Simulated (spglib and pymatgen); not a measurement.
Ga$_{2}$S$_{3}$ in Cc

Space group Cc (No. 9); a = 6.416 Å, b = 11.252 Å, c = 6.374 Å, α = γ = 90.00°, β = 108.76°

```csv
atom,site,symmetry,x,y,z
Ga,4a,1,0.4359,0.5842,0.0029
Ga,4a,1,0.4042,0.2466,0.9997
S,4a,1,0.2982,0.0860,0.1367
S,4a,1,0.2822,0.4204,0.1199
S,4a,1,0.2878,0.2482,0.6158
```

Problem. Do the factor-group analysis of the Γ-point phonons.

Solution. Point group m, 10 atoms in the primitive cell, 30 modes. Γ = 15A' + 15A''. Acoustic: 2A' + A''. IR active: 13A' + 14A''. Raman active: 13A' + 14A''. Silent: none. (Labels as in phonopy's character tables, standard setting.)

The structure is the DFT-relaxed one (GGA, GGA+U or r2SCAN) of Materials Project entry mp-32616. By spglib and pymatgen, symprec 0.01 Å.
